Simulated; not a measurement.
Consider the following.

BPt:
```yaml
crystal:
  lattice:
    - [3.71160, 0.00000, 0.00000]
    - [-1.85580, 3.21434, 0.00000]
    - [0.00000, 0.00000, 3.68809]
  atoms:
    - { symbol: Pt, position: [0.33333, 0.66667, 0.25000] }
    - { symbol: Pt, position: [0.66667, 0.33333, 0.75000] }
    - { symbol: B, position: [0.00000, 0.00000, 0.00000] }
    - { symbol: B, position: [0.00000, 0.00000, 0.50000] }
```

This is the r²SCAN-relaxed structure.

Question: All from plane-wave PAW r²SCAN, unless another level is named. Predict the electronic character.

Answer: metallic (no gap).

Question: Give the density of states at the Fermi level.

Answer: 0.46 states/eV per atom (mean over ±0.08 eV).

Question: Give the formation energy from the elements (no fitted shifts).

Answer: 0.063 eV/atom.

Question: Next, the gap with spin–orbit coupling?

Answer: none (metallic).

Space group P6_3/mmc (anti-NiAs type: B on the Ni sites, Pt on the As sites). The workflow started from an entry of the Crystallography Open Database (COD). Whether it is the stable phase at ambient conditions was not checked. Symmetry was held in the r²SCAN relaxation; whether a distortion lowers the energy is not shown. The run is not spin-polarised. The references are the lowest solids computed at this level, not always the standard phases. Scalar-relativistic: spin–orbit coupling is off unless named, which matters more the heavier the elements.

Potentials: the later of the program's two PAW sets.
